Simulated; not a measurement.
Molecular dynamics on a 2×2×2 supercell (16 atoms) of LuP (rocksalt), relaxed with r2SCAN. Forces come from r2SCAN in a PAW code: Langevin thermostat and barostat (NPT), 1300 K, steps of 3 fs. Classical nuclei, no spin polarisation; a few dozen steps show the first response, not equilibrium.

```yaml
crystal:
  lattice:
    - [0.0, 5.5199145866, 5.5199145866]
    - [5.5199145866, 0.0, 5.5199145866]
    - [5.5199145866, 5.5199145866, 0.0]
  atoms:
    - { symbol: Lu, position: [0.0, 0.0, 0.0] }
    - { symbol: P, position: [0.25, 0.25, 0.25] }
    - { symbol: Lu, position: [0.0, 0.0, 0.5] }
    - { symbol: P, position: [0.25, 0.25, 0.75] }
    - { symbol: Lu, position: [0.0, 0.5, 0.0] }
    - { symbol: P, position: [0.25, 0.75, 0.25] }
    - { symbol: Lu, position: [0.0, 0.5, 0.5] }
    - { symbol: P, position: [0.25, 0.75, 0.75] }
    - { symbol: Lu, position: [0.5, 0.0, 0.0] }
    - { symbol: P, position: [0.75, 0.25, 0.25] }
    - { symbol: Lu, position: [0.5, 0.0, 0.5] }
    - { symbol: P, position: [0.75, 0.25, 0.75] }
    - { symbol: Lu, position: [0.5, 0.5, 0.0] }
    - { symbol: P, position: [0.75, 0.75, 0.25] }
    - { symbol: Lu, position: [0.5, 0.5, 0.5] }
    - { symbol: P, position: [0.75, 0.75, 0.75] }
kpoints:
  mp_grid: { grid: [2, 2, 2] }
hamiltonian:
  xc: r2scan
scf:
  occupations: { method: fermi_dirac, width: 0.112 }
md:
  ensemble: npt_langevin
  temperature: 1300
  timestep: 3.0
  n_steps: 30
  initial_velocities: maxwell_boltzmann
  seed: 3046
```

Run as `dft run input.yaml --threads 4 --pin off --max-ram 3686MiB --backend cpu --events-out ev --progress --plain --runs-dir out`. It ended after 7.6 min on 4 threads of Arm Neoverse V2, on a shared host; peak host memory 2.6 GiB.

| step | t (fs) | T (K) | free energy F from step 0 (meV/atom) | kinetic energy (meV/atom) | pressure (GPa) | volume (Å³/atom) | largest force (eV/Å) |
| --- | --- | --- | --- | --- | --- | --- | --- |
| 0 | 0 | 1219 | 0.0 | 157.5 | 0.71 | 21.02 | 0.00 |
| 1 | 3 | 1314 | 2.0 | 169.9 | 0.81 | 21.02 | 0.37 |
| 2 | 6 | 1256 | 7.9 | 162.3 | 0.92 | 21.02 | 0.73 |
| 3 | 9 | 1165 | 17.5 | 150.5 | 1.10 | 21.01 | 1.09 |
| 4 | 12 | 1029 | 29.2 | 133.0 | 1.29 | 20.99 | 1.40 |
| 5 | 15 | 754 | 39.9 | 97.4 | 1.33 | 20.99 | 1.64 |
| 6 | 18 | 748 | 49.3 | 96.6 | 1.53 | 20.98 | 1.83 |
| 7 | 21 | 774 | 57.6 | 100.0 | 1.75 | 20.97 | 1.97 |
| 8 | 24 | 883 | 64.4 | 114.2 | 1.96 | 20.97 | 2.01 |
| 9 | 27 | 914 | 70.7 | 118.2 | 2.09 | 20.98 | 1.97 |
| 10 | 30 | 929 | 76.9 | 120.1 | 2.24 | 20.98 | 1.86 |
| 11 | 33 | 933 | 82.4 | 120.5 | 2.43 | 20.97 | 1.78 |
| 12 | 36 | 928 | 86.7 | 119.9 | 2.58 | 20.96 | 1.97 |
| 13 | 39 | 1064 | 90.5 | 137.6 | 2.84 | 20.94 | 2.18 |
| 14 | 42 | 1142 | 95.5 | 147.7 | 3.10 | 20.92 | 2.42 |
| 15 | 45 | 1147 | 102.8 | 148.3 | 3.39 | 20.89 | 2.64 |
| 16 | 48 | 1213 | 112.9 | 156.8 | 3.77 | 20.86 | 2.87 |
| 17 | 51 | 1249 | 124.4 | 161.5 | 4.13 | 20.83 | 3.10 |
| 18 | 54 | 1205 | 136.5 | 155.8 | 4.44 | 20.80 | 3.26 |
| 19 | 57 | 975 | 148.7 | 126.0 | 4.61 | 20.77 | 3.36 |
| 20 | 60 | 979 | 159.1 | 126.5 | 4.87 | 20.75 | 3.41 |
| 21 | 63 | 859 | 167.9 | 111.1 | 4.99 | 20.74 | 3.45 |
| 22 | 66 | 856 | 174.6 | 110.6 | 5.13 | 20.72 | 3.46 |
| 23 | 69 | 902 | 179.7 | 116.5 | 5.26 | 20.71 | 3.44 |
| 24 | 72 | 985 | 185.3 | 127.4 | 5.41 | 20.70 | 3.36 |
| 25 | 75 | 1037 | 190.6 | 134.1 | 5.48 | 20.69 | 3.22 |
| 26 | 78 | 890 | 195.2 | 115.1 | 5.34 | 20.71 | 3.08 |

The temperature starts at 1219 K, is lowest at step 6 (748 K, 18 fs) and ends at 890 K. The atoms start on their lattice sites with kinetic energy alone, so much of it first passes into potential energy. The job's limit cut the run after 26 of 30 steps.

Positions (Å) and forces (eV/Å) at step 26:
```
cell (Å): 0.000 5.492 5.492; 5.492 0.000 5.492; 5.492 5.492 0.000
Lu  -0.216   0.172   0.075     1.179  -0.320   0.387
P    2.944   2.756   2.747    -1.549  -0.047  -0.191
Lu   2.600   2.682  -0.116     1.152   1.252   0.930
P    5.524   5.631   2.828    -0.822   0.290   0.214
Lu   2.571  -0.260   2.605     1.362   2.415   1.344
P    5.516   2.858   5.287    -0.476   0.166   1.365
Lu   5.648   2.918   2.595    -1.886  -0.609   1.007
P    8.268   5.336   5.736    -0.865   1.132  -0.621
Lu   0.111   2.965   2.977    -0.206  -1.008  -1.418
P    2.611   5.649   5.539     0.604  -1.534   0.509
Lu   2.681   5.463   3.014     0.376   0.151  -2.127
P    5.416   8.312   5.526     0.479  -0.021  -0.447
Lu   2.898   2.924   5.372    -0.761  -0.943   0.439
P    5.289   5.650   8.446     0.909  -0.533  -1.360
Lu   5.688   5.601   5.671    -1.134  -0.135  -0.508
P    8.168   8.175   8.105     1.638  -0.257   0.477
```
